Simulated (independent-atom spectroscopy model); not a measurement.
## X-ray reflectivity of Nb₂O₅ / WS₂ / SrTiO₃ / Si

Calculated: specular X-ray reflectivity by Parratt recursion with Névot-Croce roughness and Henke factors; no beam divergence or background; θ is the grazing angle of incidence, not 2θ. Photon energy 8047.8 eV; layers from the top.

```
 layer  density (g/cm³)  thickness (nm)  roughness of its top (nm)
 Nb₂O₅              4.4            1.83                        0.6
   WS₂             7.16            16.9                       0.61
SrTiO₃             4.81            8.43                       0.38
    Si             2.33       substrate                       0.12
```

```tsv
θ (°)	log₁₀ R
0.09	-0.01
0.13	-0.02
0.17	-0.03
0.21	-0.04
0.25	-0.05
0.29	-0.08
0.33	-0.16
0.37	-0.53
0.41	-1.05
0.45	-1.61
0.49	-1.54
0.53	-1.51
0.57	-2.08
0.61	-3.01
0.65	-2.17
0.69	-2.21
0.73	-2.81
0.77	-3.37
0.81	-3.02
0.85	-3.32
0.89	-3.72
0.93	-3.21
0.97	-3.21
1.01	-3.82
1.05	-4.18
1.09	-3.47
1.13	-3.46
1.17	-3.97
1.21	-4.88
1.25	-4.19
1.29	-4.28
1.33	-5.40
1.37	-4.67
1.41	-4.33
1.45	-4.70
1.49	-4.99
1.53	-4.26
1.57	-4.11
1.61	-4.39
1.65	-5.12
```

The reflectivity stays below one half from 0.37° on. Away from its ends the grid shows 8 minima deeper than 0.02 in log₁₀ R, and log₁₀ R is -5.1 at 1.65°.
